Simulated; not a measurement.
Q: InBi in space group P4/nmm (No. 129; In on 2a, Bi on 2c) is relaxed with plane-wave PAW PBE. What lattice parameters of the conventional cell result?

A: a = 4.982 Å, c = 5.018 Å.

Q: Give the free coordinates with the occupied sites.

A: In one choice of origin and axes:

```
atom  site  symmetry       x       y       z
----  ----  --------  ------  ------  ------
In      2a      -4m2  0.0000  0.0000  0.0000
Bi      2c       4mm  0.5000  0.0000  0.3939
```

The workflow started from a Materials Project entry (that database holds measured and hypothetical structures alike); the Crystallography Open Database files this formula in space group No. 129, but the cells were not matched. Whether it is the stable phase at ambient conditions was not checked. Symmetry was held in the PBE relaxation; whether a distortion lowers the energy is not shown. Axis ratios of metals converge slowly with the k-mesh, so a and c are less sure than the volume. Spin–orbit coupling is left out wherever it is not named.

Potentials: the later of the program's two PAW sets.
